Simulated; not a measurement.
Li₂CN₂:
```
Li2CN2
1.0
   -1.85267     1.85267     4.35974
    1.85267    -1.85267     4.35974
    1.85267     1.85267    -4.35974
N C Li
2 1 2
Direct
  0.14180   0.14180   0.00000
  0.85820   0.85820   0.00000
  0.00000   0.00000   0.00000
  0.75000   0.25000   0.50000
  0.25000   0.75000   0.50000
```

Relaxed with PBE. Special points in fractions of this cell's reciprocal vectors: Γ (0.000, 0.000, 0.000); X (0.000, 0.000, 0.500); P (0.250, 0.250, 0.250); N (0.000, 0.500, 0.000); M (0.500, 0.500, -0.500); S (0.295, 0.705, -0.295); S0 (-0.295, 0.295, 0.295); R (-0.090, 0.090, 0.500); G (0.500, 0.500, -0.090).

Q: List the band energies nearest the valence-band maximum at these points for the unnamed program at the PBE level (PAW).

A: In eV from the valence-band maximum; about four levels below and three above (degenerate sets whole), none deeper than 8.9 eV; points with the same levels are listed once.

```tsv
k	below	above
Γ	-3.87 -3.87 -3.42 -1.25 -1.25	3.97 6.70 7.12 7.12
X	-4.60 -4.41 -1.36 -0.57	5.54 5.95 6.89
P	-4.73 -4.73 -4.42 -0.98 -0.98	6.20 6.21 6.21
N	-4.00 -3.98 -1.05 -0.53	6.02 6.13 6.91
M	-4.31 -4.31 0.00 0.00	3.75 5.21 5.21
S	-4.57 -4.05 -0.79 -0.35	5.57 5.84 6.33
R	-4.56 -4.46 -1.24 -0.53	5.51 6.00 6.84
```

Space group I4/mmm. The workflow started from an entry of the Crystallography Open Database (COD). Its standing as an ambient phase is unchecked. The PBE relaxation kept the symmetry of its start; whether a distortion lowers the energy is not shown.

Potentials: the later of the program's two PAW sets.
